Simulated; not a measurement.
All numbers below come from an electronic-structure code, DFT PBE, scalar-relativistic, plane waves, PAW. All cells share a 420 eV cutoff and Γ-centred k meshes spaced at most about 0.3 Å⁻¹ (about 0.25 or finer for metals, 2π included). Spin is collinear in cells that carry moments; the others ran without spin or lost their moments.

Each guess is relaxed in cell and atoms at zero pressure, on a coarse mesh first where it starts far from rest and then on a converged one. The steps can't lower the symmetry of the start, but it can rise. Energies are static (0 K, no zero-point motion).

Two unrelaxed guesses for ZrTeBr:

A.

```
CELL_PARAMETERS angstrom
4.25086 0.00000 0.00000
0.00000 4.29509 0.00000
0.00000 0.00000 4.38470
ATOMIC_POSITIONS crystal
Zr 0.00000 0.00000 0.00000
Te 0.50000 0.50000 0.50000
Br 0.50000 0.50000 0.00000
```

B.

```
CELL_PARAMETERS angstrom
4.79257 0.00000 0.00000
-2.39628 4.15049 0.00000
0.00000 0.00000 5.28335
ATOMIC_POSITIONS crystal
Zr 0.00000 0.00000 0.50000
Te 0.33333 0.66667 0.50000
Br 0.66667 0.33333 0.00000
```

Question: Where do they end, and which end is lower?

Answer: B ends lower, by 0.69 eV/atom. A: Pmmm at 26.7 Å³/atom → Pmmm at 32.6 Å³/atom; B: P-6m2 at 35.0 Å³/atom → P-6m2 at 26.5 Å³/atom. Counting Br or Te atoms around Zr (for each partner element, those within 1.25 times its shortest distance or 1.15 times the sum of covalent radii, where it is the nearest in units of that sum or under 1.3; a plus sign parts groups by distance over the sum of covalent radii), the end of A has Zr 4 and the end of B has Zr 3+6. End of A. Conventional cell: a = 3.139 Å, b = 4.438 Å, c = 7.031 Å. Zr is surrounded by 4 Br at 2.72 Å and 2 Zr at 3.14 Å; Te is surrounded by 2 Te at 3.14 Å and 2 Br at 3.52 Å; Br is surrounded by 4 Zr at 2.72 Å, 2 Br at 3.14 Å and 2 Te at 3.52 Å. End of B. Conventional cell: a = 5.004 Å, c = 3.670 Å. Zr has 3 Te at 2.89 Å, 6 Br at 3.42 Å and 2 Zr at 3.67 Å; Te is surrounded by 3 Zr at 2.89 Å, 6 Br at 3.42 Å and 2 Te at 3.67 Å; Br has 6 Te at 3.42 Å, 6 Zr at 3.42 Å and 2 Br at 3.67 Å.

Ends held by symmetry can be saddle points. No dispersion correction is applied, so the spacing and binding between layers, chains or molecules are poorly described (Pmmm), and this can change margins and order among such cells. Spin–orbit coupling, which can matter for Te, is left out. In P-6m2 an odd number of electrons in the primitive cell allows no gap without spin; a larger cell or a magnetic state could open one. A magnetic state wasn't ruled out in cells without spin, among them P-6m2. Another magnetic order may lie lower.
